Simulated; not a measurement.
ScPd, DFT, PBE, all-electron PAW with datasets made for the crystal, scalar-relativistic, run on 1 thread of Arm Neoverse V1 on a shared host.

The cell is COD entry 1523179, as deposited and not checked against the literature; nothing was relaxed. The listed cell was then made from it by scaling, straining or moving an atom.

Command: `dft run input.yaml --threads 1 --pin off --max-ram 2048MiB --backend cpu --events-out ev --progress --plain --runs-dir out`

```yaml
crystal:
  lattice:
    - [3.283, 0.03283, 0.03283]
    - [0.03283, 3.283, 0.03283]
    - [0.03283, 0.03283, 3.283]
  atoms:
    - { symbol: Sc, position: [0.5, 0.5, 0.5] }
    - { symbol: Pd, position: [0.0, 0.0, 0.0] }
kpoints:
  mp_grid: { grid: [12, 12, 12] }
scf:
  occupations: { method: fermi_dirac, width: 0.05 }
hamiltonian:
  xc: pbe
  pseudopotentials: { kind: all_electron, datasets: crystal }
output:
  forces: true
  stress: true
  eigenvalues: true
  efg: { contact_densities: true }
```

**Question.** How large is the problem that the program sets up?

**Answer.** 189 irreducible k-points, 347 plane waves at Γ, 21 bands.

**Question.** Estimate the wall time and the peak memory.

**Answer.** 29 s of wall time for 9 SCF iterations, with a peak of 0.66 GiB. Times on shared machines scatter by tens of per cent.

**Question.** And the same cell and mesh by all-electron LAPW, asked for forces, stress, eigenvalues, on the same hardware?

**Answer.** 80 s, peak memory 0.78 GiB.

**Question.** And the same cell and mesh by PAW with the default files, asked for forces, stress, eigenvalues, efg, on the same hardware?

**Answer.** 8 s, peak memory 0.43 GiB.
